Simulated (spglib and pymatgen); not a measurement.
The cell below is in an arbitrary setting: basis, origin, orientation and order of atoms are not standard.

```
BaTe
1.0
    0.00000     0.00000     7.08984
   -3.54492    -3.54492    -7.08984
    3.54492     0.00000     3.54492
Ba Te
1 1
Direct
  0.10813   0.26102   0.28575
  0.60813   0.26102   0.28575
```

**Question.** What is the symmetry of this crystal? Give space group, standard cell and sites.

**Answer.** Cubic, point group m-3m, Pearson symbol cF8, rock salt structure; the primitive cell holds 2 atoms. Sites, in one of the equivalent choices of origin:

Space group Fm-3m (No. 225); a = 7.0898 Å, b = 7.0898 Å, c = 7.0898 Å, α = 90.00°, β = 90.00°, γ = 90.00°

```tsv
atom	site	symmetry	x	y	z
Ba	4a	m-3m	0.0000	0.0000	0.0000
Te	4b	m-3m	0.5000	0.5000	0.5000
```

The structure is the DFT-relaxed one (GGA, GGA+U or r2SCAN) of Materials Project entry mp-1000. (spglib and pymatgen; tolerance 0.01 Å.)
